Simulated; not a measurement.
Li (fcc (Cu type), space group No. 225) is relaxed with PBEsol in a plane-wave PAW code. What lattice parameters of the conventional cell result?

a = 4.322 Å.

Space group Fm-3m (fcc (Cu type)). The first step of the workflow began from a Materials Project structure, measured or hypothetical; the Crystallography Open Database files this formula in space group No. 225, but the cells were not matched. It is not the phase usual at ambient conditions (space group No. 229). Symmetry was held in the PBEsol relaxation; whether a distortion lowers the energy is not shown.

Potentials: the earlier of the program's two PAW sets. The files were generated under PBE; for other functionals the program regenerates the frozen cores, and for LDA and PBEsol the local potential too.
